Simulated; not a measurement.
The cell below belongs to a search over invented structures; it isn't taken from experiment.

Input and command of a plane-wave DFT calculation:

```yaml
crystal:
  lattice:
    - [4.3265165841, 0.0, 0.0]
    - [0.0, 7.4508482933, 0.0]
    - [0.0, 0.0, 7.0210355416]
  atoms:
    - { symbol: Mg, position: [0.5, 0.3336672013, 0.4984025475] }
    - { symbol: Mg, position: [0.5, 0.6663327987, 0.9984025475] }
    - { symbol: Cd, position: [0.0, 0.1681933717, 0.000198166] }
    - { symbol: Cd, position: [0.0, 0.8318066283, 0.500198166] }
    - { symbol: Se, position: [0.5, 0.3401291483, 0.868736417] }
    - { symbol: Se, position: [0.0, 0.1739473966, 0.3826628696] }
    - { symbol: Se, position: [0.0, 0.8260526034, 0.8826628696] }
    - { symbol: Se, position: [0.5, 0.6598708517, 0.368736417] }
basis:
  ecutwfc: 500
kpoints:
  mp_grid: { grid: [6, 4, 4] }
hamiltonian:
  xc: r2scan
scf:
  occupations: { method: gaussian, width: 0.02 }
output:
  forces: true
  stress: true
  eigenvalues: true
```

```bash
dft run input.yaml --threads 1 --pin off --max-ram 2560MiB --backend cpu --events-out ev --progress --plain --runs-dir out
```

Processor: Arm Neoverse V2, 1 thread, on a host shared with other jobs.

Problem. How long does it run, and how much memory does it take?

Solution. About 110 s, peak memory 1.1 GiB. 
